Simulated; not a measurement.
One stationary structure of BePd. All values below come from PBEsol (plane waves to 420 eV, PAW, scalar-relativistic).

```cif
data_BePd
_chemical_formula_sum 'Pd1 Be1'
_space_group_name_H-M_alt 'P 1'
_space_group_IT_number 1
_cell_length_a 2.79763
_cell_length_b 2.79763
_cell_length_c 2.79763
_cell_angle_alpha 90.000
_cell_angle_beta 90.000
_cell_angle_gamma 90.000
loop_
_space_group_symop_operation_xyz
  'x, y, z'
loop_
_atom_site_label
_atom_site_type_symbol
_atom_site_fract_x
_atom_site_fract_y
_atom_site_fract_z
_atom_site_occupancy
Pd1 Pd 0.50000 0.50000 0.50000 1
Be1 Be 0.00000 0.00000 0.00000 1
```

Question: Find the space group and the Wyckoff positions (tolerance 0.01 Å).

Answer: Space group Pm-3m (No. 221); a = b = c = 2.7976 Å, α = β = γ = 90.00°

```json
[
 {"atom": "Pd", "site": "1b", "symmetry": "m-3m", "x": "0.5000", "y": "0.5000", "z": "0.5000"},
 {"atom": "Be", "site": "1a", "symmetry": "m-3m", "x": "0.0000", "y": "0.0000", "z": "0.0000"}
]
```

This is the CsCl type.

Question: Give the shortest distances between elements (the closest pairs, up to four, under 3.6 Å).

Answer: Be–Pd 2.42 Å; Pd–Pd 2.80 Å; Be–Be 2.80 Å.

- Volume per atom = 10.95 Å³
- Density = 8.75 g/cm³
- Band gap = zero (metallic)
- Density of states at the Fermi level = about 0.46 states/eV/atom (0.05 eV Fermi–Dirac broadening, 17×17×17 k-mesh)

No spin polarisation in the result.

It was reached from a disturbed copy of a Pnma (No. 62) cell, against which it lies -0.24 eV/atom.
